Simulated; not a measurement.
Total density of states per atom from the unnamed program at the PBE level (PAW), in 0.25 eV bins, energy from the Fermi level:

```
E (eV) | states/eV/atom
    -7.85 |  0.00
    -7.60 |  0.00
    -7.35 |  0.00
    -7.10 |  0.00
    -6.85 |  0.00
    -6.60 |  0.00
    -6.35 |  0.00
    -6.10 |  0.00
    -5.85 |  0.00
    -5.60 |  0.00
    -5.35 |  0.00
    -5.10 | ### 0.22
    -4.85 | ##### 0.43
    -4.60 | ######### 0.71
    -4.35 | ########### 0.89
    -4.10 | ############# 1.02
    -3.85 | ############## 1.16
    -3.60 | ###### 0.51
    -3.35 | ########################## 2.08
    -3.10 | ###################### 1.80
    -2.85 | ################## 1.46
    -2.60 | ########### 0.90
    -2.35 | ################### 1.58
    -2.10 | ############### 1.24
    -1.85 | ########### 0.90
    -1.60 | ########## 0.83
    -1.35 | ############################## 2.44
    -1.10 | ############################ 2.28
    -0.85 | ####### 0.60
    -0.60 | ######## 0.67
    -0.35 | ###### 0.48
    -0.10 | ######### 0.76
     0.15 | #################### 1.66
     0.40 | ###### 0.50
     0.65 |  0.03
     0.90 | ### 0.26
     1.15 | ############### 1.21
     1.40 | ################### 1.53
     1.65 | ############### 1.18
     1.90 | ########## 0.82
     2.15 | ######### 0.71
     2.40 |  0.00
     2.65 |  0.00
     2.90 |  0.00
     3.15 |  0.00
     3.40 | # 0.05
     3.65 | # 0.09
     3.90 | ## 0.14
     4.15 | ########## 0.81
```

Which of these materials gives this?
(A) Ti2NTe2, M2XT2 MXene (fcc sites)-type layer
(B) Mo2CH2O2, M2XT2 MXene (fcc sites)-type layer
(C) Mo2H2NO2, M2XT2 MXene (hcp sites)-type layer
(D) Co2MoTe4, Cu2WS4-type layer

D, Co2MoTe4, Cu2WS4-type layer

Space group P-42m (Cu2WS4-type). The layer was typed in or built on a layer type; whether it exists free-standing was not checked. The cell was relaxed with PBE under the symmetry of its start, as lowered by the spin order; whether a distortion lowers the energy is not shown. The final state is antiferromagnetic, chosen from 3 collinear starts compared on coarse meshes (ties went to the first, and starts can fall back to one state), not a proven ground state. The program gave a warning on the electronic state, which may not be the lowest. No Hubbard U is applied. Spin–orbit coupling is left out wherever it is not named.

Potentials: the later of the program's two PAW sets.
